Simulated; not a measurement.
Relaxed-ion elastic tensor of AlMo2C in space group P6_3/mmc (No. 194; Al on 2d, Mo on 4f, C on 2a) in GPa (Voigt order), PBEsol in a plane-wave PAW code; density 7.36 g/cm³, 13.02 Å³ per atom.

```json
[
 {"": "1", "1": "352", "2": "99.1", "3": "153", "4": "0.0", "5": "0.0", "6": "0.0"},
 {"": "2", "1": "99.1", "2": "352", "3": "153", "4": "0.0", "5": "0.0", "6": "0.0"},
 {"": "3", "1": "153", "2": "153", "3": "360", "4": "0.0", "5": "0.0", "6": "0.0"},
 {"": "4", "1": "0.0", "2": "0.0", "3": "0.0", "4": "144", "5": "0.0", "6": "0.0"},
 {"": "5", "1": "0.0", "2": "0.0", "3": "0.0", "4": "0.0", "5": "144", "6": "0.0"},
 {"": "6", "1": "0.0", "2": "0.0", "3": "0.0", "4": "0.0", "5": "0.0", "6": "127"}
]
```

Question: Is the crystal mechanically stable?

Answer: Yes: the smallest eigenvalue of C is 127 GPa.

Question: Work out the Voigt, Reuss and Hill averages.

Answer: K_V = 208, K_R = 207, K_H = 207; G_V = 127, G_R = 124, G_H = 125 GPa.

Question: Give Young's modulus, Poisson's ratio, Pugh's ratio and the universal anisotropy index.

Answer: E = 9KG/(3K + G) = 313 GPa; ν = 0.25; K/G = 1.66 (near the Pugh limit of 1.75, no verdict); A_U = 5G_V/G_R + K_V/K_R − 6 = 0.14.

Question: Estimate the sound speeds and the Debye temperature.

Answer: v_l = √((K + 4G/3)/ρ) = 7130 m/s, v_t = √(G/ρ) = 4130 m/s, mean 4580 m/s; Θ = (h/k)(3n/4πV)^(1/3) v_m = 579 K.

Question: Solve the Christoffel equation for the three sound speeds along x, y, z.

Answer: Eigenvalues of C_ijkl n_j n_l equal ρv². In km/s, slowest first: x 4.15, 4.42, 6.92; y 4.15, 4.42, 6.92; z 4.42, 4.42, 7.00.

Question: How much does each axis shrink under pressure?

Answer: Linear compressibilities β_i = Σ_j S_ij (j = 1 to 3): x 1.8, y 1.8, z 1.3 per TPa.

The start of the workflow was typed in or built on a structure type; neither database checked (COD, Materials Project) lists it. Its standing as an ambient phase is unchecked. Symmetry was held in the PBEsol relaxation; whether a distortion lowers the energy is not shown. The run is not spin-polarised. As this level gives no gap, shear constants depend on the k-mesh and smearing (Fermi–Dirac, 0.1 eV here). On the denser mesh and wider smearing of the elastic run this cell carries a stress of 0.5 GPa.

Potentials: the earlier of the program's two PAW sets. The files were generated under PBE; for other functionals the program regenerates the frozen cores, and for LDA and PBEsol the local potential too.
